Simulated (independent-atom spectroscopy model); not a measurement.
# TiGa₃: electron backscattering and penetration

Material: TiGa₃, density 6.808 g/cm³ (from a cell in the Crystallography Open Database). Simulated by single-scattering Monte Carlo in a thick homogeneous target (6000 tracks per energy, so values carry statistical noise): Dirac partial-wave elastic cross sections of free atoms and continuous slowing down by the Joy-Luo formula, without straggling or secondary electrons. Tracks are followed down to 3 % of the beam energy or 100 eV, whichever is larger.

Beam tilt 70° from the normal.

```
beam (keV)  backscatter coefficient  mean exit energy / beam energy  depth holding 99 % of tracks (nm)  median deposition depth (nm)  radius holding 90 % of exits (nm)
         2                     0.55                            0.76                                 32                           6.5                                 20
         5                     0.58                            0.80                                120                            29                                 77
        30                     0.58                            0.82                               2400                           630                               1400
```

Run: 0.82 s of CPU time on 1 thread of Intel(R) Xeon(R) Processor @ 2.60GHz (shared host), peak memory 0.87 GiB.
